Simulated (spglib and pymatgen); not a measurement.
## SrTiO₃: a form to analyse

```cif
data_O12Sr4Ti4
_chemical_formula_sum 'Sr4 Ti4 O12'
_space_group_name_H-M_alt 'I4/mcm'
_space_group_IT_number 140
_space_group_name_Hall '-I 4 2c'
_cell_length_a 5.53159
_cell_length_b 5.53159
_cell_length_c 7.82944
_cell_angle_alpha 90.000
_cell_angle_beta 90.000
_cell_angle_gamma 90.000
loop_
_atom_site_label
_atom_site_type_symbol
_atom_site_symmetry_multiplicity
_atom_site_Wyckoff_symbol
_atom_site_fract_x
_atom_site_fract_y
_atom_site_fract_z
_atom_site_occupancy
Sr1 Sr 4 b 0.00000 0.50000 0.25000 1
Ti1 Ti 4 c 0.00000 0.00000 0.00000 1
O1 O 8 h 0.24105 0.25895 0.00000 1
O2 O 4 a 0.00000 0.00000 0.25000 1
```

Which lines does a powder of this crystal give with Cu Kα1 radiation (λ = 1.54056 Å)?

Simulated powder pattern, Cu Kα1, λ = 1.54056 Å (kinematic, ideal powder, no thermal factors, no anomalous dispersion; the 30 strongest lines at most, above 1 %, up to 2θ = 90°):

```tsv
2θ (°)	d (Å)	I/Imax (%)	hkl
22.70	3.915	1.9	(002)
22.72	3.911	3.9	(110)
32.33	2.767	100	(112)
32.34	2.766	50	(200)
39.88	2.259	32	(202)
46.35	1.957	21	(004)
46.39	1.956	41	(220)
52.21	1.750	1.5	(114)
52.24	1.750	1.5	(222)
52.25	1.749	1.4	(310)
57.65	1.598	19	(204)
57.67	1.597	38	(312)
67.67	1.383	23	(224)
67.70	1.383	12	(400)
72.40	1.304	1.4	(314)
76.97	1.238	8.0	(116)
77.03	1.237	7.9	(332)
77.03	1.237	8.1	(420)
81.49	1.180	3.1	(206)
81.55	1.179	6.2	(422)
86.00	1.129	11	(404)
```

Structure: Materials Project mp-551830, relaxed with DFT. Analysis: spglib and pymatgen, 0.01 Å.
